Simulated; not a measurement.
Question: Each is relaxed and computed with PBE in a plane-wave PAW code. Which is the only one with a gap?
(A) NbSi, P6/mmm (Nb on 3f, Si on 1a, Si on 2d)
(B) NbAs, Cmcm (As on 4c, Nb on 4c)
(C) LiNbO3, R3c (Li on 6a, Nb on 6a, O on 18b)
(D) NbP, I4_1md (Nb on 4a, P on 4a)

Answer: C, LiNbO3, R3c (Li on 6a, Nb on 6a, O on 18b). LiNbO3: gap 3.53 eV (indirect); NbAs: metal; NbP: metal; NbSi: metal. Constructed cells (a structure type filled with these elements, in neither database checked): NbAs, Cmcm (As on 4c, Nb on 4c); NbSi, P6/mmm (Nb on 3f, Si on 1a, Si on 2d). All cells were relaxed under the symmetry of their starts (and spin orders); stability against distortions was not tested throughout. Rows with no word on spin ran without spin polarisation. Scalar-relativistic: spin–orbit coupling is off unless named, which matters more the heavier the elements.

Potentials: the later of the program's two PAW sets.
